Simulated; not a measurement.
HfBrN:
Space group Pmmn, origin choice 1 (No. 59); a = 3.583 Å, b = 4.142 Å, c = 9.785 Å, α = β = γ = 90.00°

```json
[
 {"atom": "Br", "site": "2a", "symmetry": "mm2", "x": "0.0000", "y": "0.0000", "z": "0.6980"},
 {"atom": "N", "site": "2a", "symmetry": "mm2", "x": "0.0000", "y": "0.0000", "z": "0.0315"},
 {"atom": "Hf", "site": "2b", "symmetry": "mm2", "x": "0.0000", "y": "0.5000", "z": "0.0881"}
]
```

Relaxed with PBE.

**Question.** Which orbitals make up the states near the band edges in PBE in a plane-wave PAW code?

**Answer.** Top 1 eV of the valence band: N 2p 73 %, Br 4p 15 %, Hf 5d 7 %. Bottom 1 eV of the conduction band: Hf 5d 80 %, N 2p 12 %. Projections are on Löwdin-orthogonalised atomic valence shells; empty p or d shells of many metals are not among them.

**Question.** Tabulate the density of states.

**Answer.** States/eV per cell of 6 atoms, in 0.25 eV bins, energy from the valence-band maximum.

```tsv
E (eV)	total	Hf 5d	Br 4p	N 2p
-7.85	0.00	0.00	0.00	0.00
-7.60	0.00	0.00	0.00	0.00
-7.35	0.00	0.00	0.00	0.00
-7.10	0.00	0.00	0.00	0.00
-6.85	0.00	0.00	0.00	0.00
-6.60	0.00	0.00	0.00	0.00
-6.35	0.00	0.00	0.00	0.00
-6.10	0.00	0.00	0.00	0.00
-5.85	0.00	0.00	0.00	0.00
-5.60	0.00	0.00	0.00	0.00
-5.35	0.00	0.00	0.00	0.00
-5.10	1.16	0.30	0.09	0.60
-4.85	3.21	0.83	0.33	1.63
-4.60	2.78	0.69	0.36	1.35
-4.35	2.00	0.46	0.39	0.87
-4.10	2.33	0.46	0.77	0.78
-3.85	2.78	0.63	0.90	0.96
-3.60	12.04	3.30	3.00	5.25
-3.35	8.20	1.89	3.54	2.50
-3.10	6.75	1.53	2.63	2.31
-2.85	5.50	1.08	3.01	1.17
-2.60	5.46	1.00	3.15	1.10
-2.35	5.90	0.90	3.61	1.15
-2.10	4.29	0.48	2.79	0.89
-1.85	7.81	0.69	5.33	1.64
-1.60	8.23	0.61	5.55	1.89
-1.35	8.33	0.55	4.73	2.82
-1.10	4.19	0.27	1.63	2.14
-0.85	2.80	0.18	0.54	1.95
-0.60	1.64	0.13	0.13	1.31
-0.35	0.41	0.04	0.02	0.33
-0.10	0.20	0.02	0.01	0.17
0.15	0.00	0.00	0.00	0.00
0.40	0.00	0.00	0.00	0.00
0.65	0.00	0.00	0.00	0.00
0.90	0.00	0.00	0.00	0.00
1.15	0.00	0.00	0.00	0.00
1.40	0.00	0.00	0.00	0.00
1.65	0.00	0.00	0.00	0.00
1.90	0.00	0.00	0.00	0.00
2.15	0.08	0.08	0.00	0.00
2.40	0.33	0.30	0.00	0.02
2.65	0.44	0.37	0.01	0.05
2.90	1.00	0.78	0.05	0.13
3.15	5.32	4.11	0.29	0.54
3.40	6.27	4.47	0.39	0.79
3.65	6.23	4.54	0.45	0.69
3.90	5.62	4.41	0.38	0.43
4.15	5.27	4.04	0.37	0.40
4.40	4.34	3.43	0.21	0.30
4.65	4.65	3.49	0.24	0.28
4.90	5.89	4.49	0.23	0.39
5.15	3.24	2.02	0.19	0.33
5.40	1.54	0.61	0.09	0.15
5.65	2.29	1.03	0.19	0.14
5.90	3.01	1.35	0.24	0.19
6.15	3.23	1.45	0.18	0.27
6.40	3.16	1.41	0.13	0.34
6.65	3.40	1.37	0.12	0.39
6.90	3.80	1.21	0.15	0.44
```

The workflow started from an entry of the Crystallography Open Database (COD). Whether it is the stable phase at ambient conditions was not checked. Symmetry was held in the PBE relaxation; its stability against distortions is not shown here. The run is not spin-polarised. A crystal of weakly bound layers computed without a dispersion correction: the cell and the soft elastic constants depend strongly on that. Scalar-relativistic: spin–orbit coupling is off unless named, which matters more the heavier the elements.

Potentials: the later of the program's two PAW sets.
